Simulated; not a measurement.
Method: DFT PBE, scalar-relativistic, plane waves, PAW. All cells share a 420 eV cutoff and Γ-centred k meshes spaced about 0.3 Å⁻¹ or finer (0.25 for metals, 2π included). Collinear spin where magnetic atoms keep a moment.

A search for TiGa3Se2 relaxed 21 candidates briefly (structure types from databases with the species swapped, cells proposed by chemical analogy and random cells on Wyckoff sites, of up to 12 atoms) and refined the best few, then tested the leader with random kicks.

Energies over the elements count from the elements' standard structures at the same level, with no fitted energy shifts.

Question: What did the search find?

Answer: Space group P2_1/m (No. 11), monoclinic, a = 6.195 Å, b = 3.652 Å, c = 11.676 Å, β = 103.6°. Around Ti lie 6 Se at 2.57–2.60 Å and 6 Ti at 3.54–3.65 Å; Ga on its first site has 3 Ga at 2.66–2.67 Å, 1 Se at 2.70 Å and 2 Ga at 2.86 Å; around Ga on its second site lie 4 Ga at 2.66–2.69 Å and 1 Se at 2.67 Å; Ga on its third site is surrounded by 3 Ga at 2.67–2.69 Å and 4 Ga at 2.86–2.94 Å; Se on its first site has 3 Ti at 2.58 Å and 1 Ga at 2.70 Å; 1 more site not described. It came from a cell built on the sites of a database cell of Ba2H3Br (P-3m1), after a further fall when its atoms were moved at random. Its energy over the elements is −0.53 eV/atom, and it has no gap on the mesh, with no moments. Its phonons weren't computed.

Space group P2_1/m (No. 11). a = 6.195 Å, b = 3.652 Å, c = 11.676 Å, α = 90.00°, β = 103.56°, γ = 90.00°
```
atom  site  symmetry       x       y       z
  Ti    2e         m  0.7563  0.7500  0.5033
  Ga    2e         m  0.8095  0.7500  0.1327
  Ga    2e         m  0.4985  0.2500  0.1371
  Ga    2e         m  0.1809  0.7500  0.0542
  Se    2e         m  0.9788  0.2500  0.6370
  Se    2e         m  0.4702  0.7500  0.6313
```

It is the lowest that this search found, not a proven ground state; larger cells weren't tried, and a mixture of other phases may lie lower. The reference form of Se is held partly by dispersion forces, which this level lacks. The runs of the search kept here took about 280 CPU minutes on Arm Neoverse V2, a shared host. Some candidate types were left out of the draw beforehand, so a known form may be missing.
